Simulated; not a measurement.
CuCl:
```
CuCl
1.0
    0.00000     2.67858     2.67858
    2.67858     0.00000     2.67858
    2.67858     2.67858     0.00000
Cu Cl
1 1
Cartesian
  2.67858   2.67858   2.67858
  1.33929   1.33929   1.33929
```

Tensor components refer to the Cartesian frame of this cell.

Task: Give the proper piezoelectric stress tensor with relaxed ions from the unnamed program at the r²SCAN level (PAW).

Result: In C/m², rows x, y, z, Voigt columns; mesh uncertainty up to 0.00.
```
 0.00   0.00   0.00  -0.45   0.00   0.00
 0.00   0.00   0.00   0.00  -0.45   0.00
 0.00   0.00   0.00   0.00   0.00  -0.45
```

The elastic tensor of the same run (GPa):

```json
[
 {"": "1", "1": "64.0", "2": "53.3", "3": "53.3", "4": "0.0", "5": "0.0", "6": "0.0"},
 {"": "2", "1": "53.3", "2": "64.0", "3": "53.3", "4": "0.0", "5": "0.0", "6": "0.0"},
 {"": "3", "1": "53.3", "2": "53.3", "3": "64.0", "4": "0.0", "5": "0.0", "6": "0.0"},
 {"": "4", "1": "0.0", "2": "0.0", "3": "0.0", "4": "13.3", "5": "0.0", "6": "0.0"},
 {"": "5", "1": "0.0", "2": "0.0", "3": "0.0", "4": "0.0", "5": "13.3", "6": "0.0"},
 {"": "6", "1": "0.0", "2": "0.0", "3": "0.0", "4": "0.0", "5": "0.0", "6": "13.3"}
]
```

Task: Convert to strain constants d = e·S.

Result: In pC/N:
```
  0.0    0.0    0.0  -33.4    0.0    0.0
  0.0    0.0    0.0    0.0  -33.4    0.0
  0.0    0.0    0.0    0.0    0.0  -33.4
```

Space group F-43m (zinc blende). The r²SCAN relaxation kept the symmetry of its start; phonons on a q-mesh show no instability. The run is not spin-polarised.

Potentials: the later of the program's two PAW sets.
